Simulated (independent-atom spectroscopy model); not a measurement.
Calculated for a thin film: kinematic factor at the mean atomic weight, Rutherford cross section in the laboratory frame with L'Ecuyer screening, area = atoms × cross section. Energy loss, isotope splitting and nuclear resonances are left out, resolution is ideal, and atoms about as light as the ion give no peak. Conditions: 2 MeV ⁴He ions, scattering angle 170°.

Question: Every element of the compound shows at least one peak. Which elements are present, and in what ratio?

```
energy (keV)  relative intensity
         147                0.32
        1557               100.0
        1607                40.6
```

In this model the signal per atom, relative to the largest, is 0.00400 for the peak at 147, 0.820 for the peak at 1557, 1.00 for the peak at 1607.

Answer: Li₂Cu₃Ge. Assignments: 147 Li, 1557 Cu, 1607 Ge. Intensity over signal per atom gives Li 0.32/0.00400 ≈ 81, Cu 100.0/0.820 ≈ 120, Ge 40.6/1.00 ≈ 41, in the ratio 2 : 3 : 1.
